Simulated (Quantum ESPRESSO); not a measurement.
## SiC (F-43m) under strain

```
CSi
1.0
    0.00000     2.17699     2.17699
    2.17699     0.00000     2.17699
    2.17699     2.17699     0.00000
Si C
1 1
Direct
  0.25000   0.25000   0.25000
  0.00000   0.00000   0.00000
```
The cell was made here from a computed Materials Project entry: atoms relaxed in the unchanged cell (PBE without dispersion, pw.x of a modified build of Quantum ESPRESSO, symmetry kept). The parent is SiC in F-43m. Stability against distortions was not tested.

The last row's change in full: strained by +2 % along the cube axis and by -1 % across it, atoms relaxed (PBE, pw.x of Quantum ESPRESSO); the other rows go along the same path.

Method: field gradients by PBE PAW (JTH datasets; density from pw.x of Quantum ESPRESSO, gradients reconstructed from it by a script), 20 Ha, k-mesh 9×9×9 through Γ. Values are those of the named site's first atom. Cores are frozen. Against all-electron runs on small test molecules, this scheme's |Vzz| missed by −6 % on Si, +9 % on C. The structure is static (0 K, no zero-point motion).

Unchanged cell: Vzz Si (a.u.) = 0.000, Vzz C (a.u.) = 0.000.

**Question.** How do these values move along the path (axial strain (%): -2, -1, +1, +2)?

**Answer.** 
```
axial strain (%)  Vzz Si (a.u.)  Vzz C (a.u.)
----------------  -------------  ------------
-2                        0.035        -0.020
-1                        0.017        -0.010
0                         0.000         0.000
+1                       -0.017         0.011
+2                       -0.033         0.022
```

As single numbers, gradients under 0.02 a.u. lie near what cutoff and mesh leave (some 0.003 a.u. in our sweeps); these rows share cutoff and mesh counts, so their differences are steadier.
